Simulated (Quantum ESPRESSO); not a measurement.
K₃YV₂O₈, space group P-3m1 (No. 164):

```
K3V2YO8
1.0
    6.02136     0.00000     0.00000
   -3.01068     5.21465     0.00000
    0.00000     0.00000     7.81691
K Y V O
3 1 2 8
Direct
  0.33333   0.66667   0.70672
  0.66667   0.33333   0.29328
  0.00000   0.00000   0.00000
  0.00000   0.00000   0.50000
  0.33333   0.66667   0.25148
  0.66667   0.33333   0.74852
  0.33333   0.66667   0.03630
  0.66667   0.33333   0.96370
  0.17411   0.82589   0.32811
  0.82589   0.17411   0.67189
  0.17411   0.34822   0.32811
  0.82589   0.65178   0.67189
  0.65178   0.82589   0.32811
  0.34822   0.17411   0.67189
```
The cell comes from the Materials Project (a computed structure). It is K3YV2O8 in P-3m1; whether this form has been observed was not checked. Stability against distortions was not tested. Forces on the atoms reach 0.67 eV/Å at this level. The run has no spin polarisation.

```json
[
 {"site": "K1", "Wyckoff letter": "d", "site symmetry": "3m"},
 {"site": "K2", "Wyckoff letter": "a", "site symmetry": "-3m"},
 {"site": "Y", "Wyckoff letter": "b", "site symmetry": "-3m"},
 {"site": "V", "Wyckoff letter": "d", "site symmetry": "3m"},
 {"site": "O1", "Wyckoff letter": "d", "site symmetry": "3m"},
 {"site": "O2", "Wyckoff letter": "i", "site symmetry": "m"}
]
```

Cores are frozen. Against all-electron runs on small test molecules, this scheme's |Vzz| missed by +10 % on K, −2 to +6 % on O. Y, V had no test against all-electron runs.

Question: Where does symmetry force the field gradient to vanish or to be axial, and what does the PAW reconstruction of the field gradient on a scalar-relativistic PBE ground state (a modified build of Quantum ESPRESSO, JTH datasets) give?

Answer: 
| site | by symmetry | Vzz (a.u.) | η_Q |
|---|---|---|---|
| K1 | axial, η = 0 (an axis of order 3 or more) | -0.065 | 0.00 |
| K2 | axial, η = 0 (an axis of order 3 or more) | -0.109 | 0.00 |
| Y | axial, η = 0 (an axis of order 3 or more) | -0.174 | 0.00 |
| V | axial, η = 0 (an axis of order 3 or more) | -0.229 | 0.00 |
| O1 | axial, η = 0 (an axis of order 3 or more) | 0.034 | 0.00 |
| O2 | η is free | -0.197 | 0.87 |
